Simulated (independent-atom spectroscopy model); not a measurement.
# X-ray reflectivity of GaAs / B₄C / Al₂O₃ / Si

Calculated: specular X-ray reflectivity by Parratt recursion with Névot-Croce roughness and Henke factors; no beam divergence or background; θ is the grazing angle of incidence, not 2θ. Photon energy 6930.3 eV; layers from the top.

```
layer  density (g/cm³)  thickness (nm)  roughness of its top (nm)
 GaAs             4.99            2.45                       0.69
  B₄C             2.49            35.7                       0.55
Al₂O₃             3.63            40.2                       0.35
   Si             2.33       substrate                       0.29
```

(θ (°), log₁₀ R): (0.060, -0.01), (0.070, -0.01), (0.080, -0.01), (0.090, -0.01), (0.100, -0.01), (0.110, -0.01), (0.120, -0.01), (0.130, -0.01), (0.140, -0.01), (0.150, -0.01), (0.160, -0.02), (0.170, -0.02), (0.180, -0.02), (0.190, -0.02), (0.200, -0.02), (0.210, -0.02), (0.220, -0.02), (0.230, -0.03), (0.240, -0.03), (0.250, -0.03), (0.260, -0.04), (0.270, -0.07), (0.280, -0.14), (0.290, -0.05), (0.300, -0.06), (0.310, -0.10), (0.320, -0.31), (0.330, -0.71), (0.340, -0.84), (0.350, -1.22), (0.360, -0.70), (0.370, -0.61), (0.380, -0.83), (0.390, -1.45), (0.400, -1.79), (0.410, -1.48), (0.420, -1.69), (0.430, -2.44), (0.440, -1.66), (0.450, -1.24), (0.460, -1.14), (0.470, -1.26), (0.480, -1.54), (0.490, -1.79), (0.500, -1.70), (0.510, -1.65), (0.520, -1.81), (0.530, -2.33), (0.540, -2.56), (0.550, -1.93)

The reflectivity stays below one half from 0.32° on. Away from its ends the grid shows 6 minima deeper than 0.02 in log₁₀ R, and log₁₀ R is -1.9 at 0.55°.
